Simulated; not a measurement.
## Profile along the In–P line in InP (wurtzite)

InP (wurtzite)

```
CELL_PARAMETERS angstrom
      4.14866     0.00000     0.00000
     -2.07433     3.59284     0.00000
      0.00000     0.00000     6.81004
ATOMIC_POSITIONS crystal
  In 0.66667 0.33333 0.99989
  In 0.33333 0.66667 0.49989
  P  0.66667 0.33333 0.62531
  P  0.33333 0.66667 0.12531
```

Fields along a shortest In–P line of a (1 -1 0 0) plane (2.55 Å), from In to P, interpolated on the slice's grid (step about 0.2 Å). All values below come from PBEsol (plane waves to 420 eV, PAW, scalar-relativistic). k mesh 9×9×5. Near the nuclei the fields are pseudised (PAW); where an atom keeps semicore shells as valence, they peak there. InP was placed on the wurtzite prototype; bulk InP is zincblende (space group No. 216) at ambient conditions, while the wurtzite form is known from nanowires. InP was relaxed with its symmetry unable to fall.

```
distance from In (Å)  valence electron density (e/Å³)  electron localisation function
--------------------  -------------------------------  ------------------------------
0.00                                            12.31                               x
0.26                                            10.00                               x
0.51                                             4.77                            0.07
0.77                                             1.49                            0.22
1.02                                             0.56                            0.23
1.27                                             0.44                            0.56
1.53                                             0.57                            0.86
1.79                                             0.77                            0.89
2.04                                             0.64                            0.49
2.29                                             0.18                               x
2.55                                             0.03                               x
```

x: too close to a nucleus for the ELF to mean much.

Density on the In–P line (2.55 Å) at its density minimum between the two core regions, 1.2 Å from In: 0.44 e/Å³. ELF at that point: 0.4. Largest ELF among the rows above: 0.89, 1.79 Å from In, nearer to P.
